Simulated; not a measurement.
**Settings compared: SiF3**

input.yaml:

```yaml
crystal:
  lattice:
    - [2.539532, 4.379579, 0.0]
    - [2.539532, -4.379579, 0.0]
    - [1.822879, 0.0, -5.451813]
  atoms:
    - { symbol: F, position: [0.7416, 0.7416, 0.7428] }
    - { symbol: F, position: [0.2584, 0.2584, 0.2572] }
    - { symbol: F, position: [0.42083, 0.10837, 0.7701] }
    - { symbol: F, position: [0.89163, 0.57917, 0.2299] }
    - { symbol: F, position: [0.57917, 0.89163, 0.2299] }
    - { symbol: F, position: [0.10837, 0.42083, 0.7701] }
    - { symbol: Si, position: [0.4523, 0.4523, 0.6622] }
    - { symbol: Si, position: [0.5477, 0.5477, 0.3378] }
  symmetry: { tolerance: 0.0003 }
kpoints:
  mp_grid: { grid: [4, 4, 4], shift: [0, 0, 0] }
magnetization:
  spin_polarized: false
scf:
  occupations: { method: fermi_dirac }
hamiltonian:
  pseudopotentials: { kind: paw }
  xc: pbe
basis:
  ecutwfc: 420
output:
  forces: true
  stress: true
  eigenvalues: true
```

The command:

```bash
dft run input.yaml --threads 1 --pin off --max-ram 2560MiB --backend cpu --events-out ev --progress --plain --runs-dir out
```

Origin of the cell: a known structure type with other elements, at an estimated volume, so it need not be a known compound.

The smearing width isn't typed, so it takes its default of 0.1 eV.

Output of this run (shortened):

```
SCF iter   1: F=—  HF=-6123.819361 eV  Δρ=4.94e-3  dr2=1.05e-2  defer=4
SCF iter   2: F=—  HF=-6123.818912 eV  Δρ=2.70e-3  dr2=2.56e-3  defer=8
SCF iter   3: F=—  HF=-6123.819517 eV  Δρ=1.06e-3  dr2=8.49e-4
SCF iter   4: F=—  HF=-6123.819368 eV  Δρ=1.56e-4  dr2=2.22e-5
SCF iter   5: F=—  HF=-6123.819421 eV  Δρ=4.76e-5  dr2=2.74e-6
SCF iter   6: F=—  HF=-6123.819423 eV  Δρ=3.25e-5  dr2=7.78e-7
SCF iter   7: F=-6123.819422 eV  HF=-6123.819422 eV  Δρ=9.06e-6  dr2=6.67e-8
SCF 1 converged in 7 iterations: F = -6123.819422 eV  dr2 = 6.67e-8
SCF converged after 7 iterations
Free energy (F): -6123.819422 eV
Harris-Foulkes:  -6123.819422 eV  (|F-HF|=1.56e-8)
Internal energy: -6123.819422 eV  (E = F + TS)
E sigma→0 (E₀):  -6123.819422 eV
Fermi energy:    1.823057 eV
--- Per-component energies (eV) ---
  E_band       = -411.215908
  E_kinetic    = 1326.232266
  E_local      = -4236.458994  (includes V_loc(G=0)·N_el)
  E_nonlocal   = 491.494563
  E_hartree    = 1557.720113
  E_xc         = -590.042487
  E_vxc        = -707.923362  (∫ρ·V_xc dr)
  E_paw        = -2227.645926  (= ΣΔE_a)
  E_vpaw       = -400.020297  (= ΣTr[D̂ρ^β])
  E_aug_tail   = 0.012181  (compensation charges beyond the density's cutoff)
  E_ewald      = -2445.131138
  E_smearing   = -0.000000  (= −TS)
  Σ components = -6123.819422   (vs F -6123.819422, Δ=0.00e0)
--- Forces (eV/Å), atoms counted from 1 ---
  atom   1  F     -2.189793    -0.000000     0.283730
  atom   2  F      2.189793     0.000000    -0.283730
  atom   3  F      1.100561    -1.919416     0.646109
  atom   4  F     -1.100561    -1.919416    -0.646109
  atom   5  F     -1.100561     1.919416    -0.646109
  atom   6  F      1.100561     1.919416     0.646109
  atom   7  Si     1.028000     0.000000   -20.289737
  atom   8  Si    -1.028000    -0.000000    20.289737
  max |Σ_I F_I| component: 3.55e-15 eV/Å
--- Stress (GPa, compression-positive) ---
      -11.797574       0.000000      -3.900952
        0.000000     -12.330543      -0.000000
       -3.900983      -0.000000      42.760311
  P = ⅓ Tr σ = 6.2107 GPa (62.107 kbar)
```

The same input was run again with these changes:

1. `scf.algorithm` default → density_mixing; `scf.mixing.algorithm` default → broyden; `scf.mixing.beta` default → 0.5; `scf.mixing.ndim` default → 16
2. `hamiltonian.pseudopotentials` { kind: paw } → { kind: nc }
3. `scf.mixing.preconditioner` default → kerker
4. `kpoints.mp_grid.grid` [4, 4, 4] → [1, 1, 1]; `scf.max_iter` default → 75

| run | end | SCF iterations | P (GPa) | max force component (eV/Å) | gap on mesh (eV) | moment (μB) | ΔE(σ→0) (meV/atom) |
| --- | --- | --- | --- | --- | --- | --- | --- |
| base | converged | 7 | 6.21 | 20.290 | 6.16 | – | 0 |
| 1 | converged | 7 | 6.21 | 20.290 | 6.16 | – | 0.00 |
| 2 | converged | 9 | 13.53 | 18.301 | 5.60 | – | – |
| 3 | converged | 9 | 6.21 | 20.290 | 6.16 | – | 0.00 |
| 4 | converged | 7 | 6.04 | 20.527 | 7.16 | – | 9.05 |

Energies are compared only where functional, datasets, charge and starting cell are the same.

Not properties of the system: run 4 (one k-point for a small cell).

Caveats of the base run: the given cell is far from equilibrium, with atoms too close or a volume far off.

Run 2: the cutoff lies below the datasets' advice.

Time of the base run: 4.6 s on 1 thread of Arm Neoverse V2, with other jobs on the host, peak memory 0.36 GiB, from the program's own first density.
